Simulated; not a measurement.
Here is the system:

ZnGeP2:
Space group I-42d (No. 122); a = b = 5.447 Å, c = 10.730 Å, α = β = γ = 90.00°

| atom | site | symmetry | x | y | z |
|---|---|---|---|---|---|
| Zn | 4a | -4.. | 0.0000 | 0.0000 | 0.0000 |
| Ge | 4b | -4.. | 0.0000 | 0.0000 | 0.5000 |
| P | 8d | .2. | 0.2543 | 0.2500 | 0.1250 |
(The calculation used a cell of 8 atoms; values per cell refer to that cell.)

This is the r²SCAN-relaxed structure.

**Question.** All from r²SCAN in a plane-wave PAW code, unless another level is named. Estimate the formation energy from the elements (no fitted shifts).

**Answer.** -0.29 eV/atom.

**Question.** What about the smallest direct gap on the standard path?

**Answer.** 1.63 eV.

**Question.** Next, the band gap?

**Answer.** 1.43 eV (indirect).

**Question.** Predict the conduction-band minimum.

**Answer.** on the M–S line, 36 % of the way from M (4 equivalent valleys).

The cell was relaxed with r²SCAN under the symmetry of its start. The references are the lowest solids computed at this level, not always the standard phases. Spin–orbit coupling is left out wherever it is not named.

Potentials: the earlier of the program's two PAW sets.
